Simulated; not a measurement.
VN:
```cif
data_NV
_chemical_formula_sum 'V1 N1'
_space_group_name_H-M_alt 'P-6m2'
_space_group_IT_number 187
_space_group_name_Hall 'P -6 2'
_cell_length_a 2.70354
_cell_length_b 2.70354
_cell_length_c 2.61506
_cell_angle_alpha 90.000
_cell_angle_beta 90.000
_cell_angle_gamma 120.000
loop_
_atom_site_label
_atom_site_type_symbol
_atom_site_symmetry_multiplicity
_atom_site_Wyckoff_symbol
_atom_site_fract_x
_atom_site_fract_y
_atom_site_fract_z
_atom_site_occupancy
V1 V 1 a 0.00000 0.00000 0.00000 1
N1 N 1 f 0.66667 0.33333 0.50000 1
```

Relaxed at zero pressure with DFT-HSE06 with PAW potentials.

Question: The volume is raised by 9 % and shape and atoms relax at that volume. What pressure results, and how do the axes share the change?

Answer: -27.4 GPa; a 3.2 %, b 3.2 %, c 2.3 %; the energy rises by 69 meV/atom.

Question: Give the new structure.

Answer: 
Space group P-6m2 (No. 187); a = 2.7901 Å, b = 2.7901 Å, c = 2.6762 Å, α = 90.00°, β = 90.00°, γ = 120.00°

```csv
atom,site,symmetry,x,y,z
V,1a,-6m2,0.0000,0.0000,0.0000
N,1f,-6m2,0.6667,0.3333,0.5000
```

The phase is kept; no other phase was compared at this pressure.

The cell is a constructed one: a structure type filled with these elements; the Crystallography Open Database copy checked does not list it. It is not the phase usual at ambient conditions (space group No. 225). The HSE06 relaxation kept the symmetry of its start; its stability against distortions is not shown here. A PBEsol relaxation beforehand began spin-polarised and lost its moments; the HSE06 runs were then done without spin polarisation, so a magnetic state under HSE06 is not ruled out. The volume moved by -16 % from the start of the relaxation. The hybrid run found no gap, on a 10 × 10 × 9 k-mesh.

Potentials: the later of the program's two PAW sets.
